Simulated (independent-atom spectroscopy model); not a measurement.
**X-ray fluorescence of EuBe₁₃**

Material: EuBe₁₃, density 3.259 g/cm³ (from a DFT-relaxed cell). Calculated with the Sherman equation for a thick sample under monochromatic light: primary fluorescence only, ideal detector. Only a fixed set of main lines is modelled (Kα, Kβ; from Sc Lℓ, Lη, Lα, Lβ1-4,6,15, Lγ1-3; from Gd Mα and Mβ, which are rough), and Siegbahn partners within 80 eV are merged at their weighted mean. Lines under 1 keV or 0.3 % are left out.

Input settings:

```yaml
task: "xrf"
elements: ["Eu", "Be"]
counts: [1, 13]
density: 3.259   # g/cm^3
photon_energy: 17.479   # keV
incidence_angle: 60   # deg
take_off_angle: 40   # deg
```

Conditions: 17.479 keV photons, incidence 60°, take-off 40° from the surface.

```
energy (keV)  assignment  relative intensity  depth (μm)
       5.177       Eu Lℓ                 3.1         9.4
       5.817       Eu Lη                 1.6          12
       5.843    Eu Lα1,2               100.0          12
       6.438      Eu Lβ4                13.2          15
       6.457      Eu Lβ1                75.1          15
       6.571      Eu Lβ3                19.8          16
       6.617      Eu Lβ6                 1.2          16
       6.844   Eu Lβ2,15                23.2          17
       7.484      Eu Lγ1                 7.7         8.9
       7.784    Eu Lγ2,3                 3.8         7.4
```

The depth is the 1/e sampling depth of each line in this geometry.

No peak is listed for Be: its lines are not excited, lie outside the range or fall under the cut.
